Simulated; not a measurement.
IrO3:
```yaml
crystal:
  lattice:
    - [3.70999, 0.00000, 0.00000]
    - [0.00000, 3.70999, 0.00000]
    - [0.00000, 0.00000, 3.70999]
  atoms:
    - { symbol: Ir, position: [0.50000, 0.50000, 0.50000] }
    - { symbol: O, position: [0.50000, 0.50000, 0.00000] }
    - { symbol: O, position: [0.00000, 0.50000, 0.50000] }
    - { symbol: O, position: [0.50000, 0.00000, 0.50000] }
```

Relaxed with LDA. Special points in fractions of this cell's reciprocal vectors: Γ (0.000, 0.000, 0.000); X (0.000, 0.500, 0.000); M (0.500, 0.500, 0.000); R (0.500, 0.500, 0.500).

List the band energies nearest the Fermi level at these points for the unnamed program at the LDA level (PAW).

In eV from the Fermi level; about four levels below and three above (degenerate sets whole), none deeper than 8.9 eV; … stands for higher levels left out; points with the same levels are listed once.

| k | below | above |
|---|---|---|
| Γ | -2.68 -2.68 -2.68 -2.64 -2.64 -2.64 | 0.03 0.03 … |
| X | -4.11 -2.98 -2.64 -2.64 | 0.04 0.40 0.40 |
| M | -4.75 -3.49 -3.49 -1.36 | 0.41 0.41 0.98 |
| R | -8.18 -8.18 -8.18 -1.34 -1.34 -1.34 | 1.04 1.04 1.04 |

Space group Pm-3m (ReO3 type). The workflow started from a Materials Project entry (that database holds measured and hypothetical structures alike); the Crystallography Open Database copy checked does not list it. Whether it is the stable phase at ambient conditions was not checked. The cell was relaxed with LDA under the symmetry of its start; its stability against distortions is not shown here. The run is not spin-polarised. With an odd number of electrons in the cell and no spin polarisation, the count alone makes it a metal. Spin–orbit coupling is left out wherever it is not named.

Potentials: the later of the program's two PAW sets.
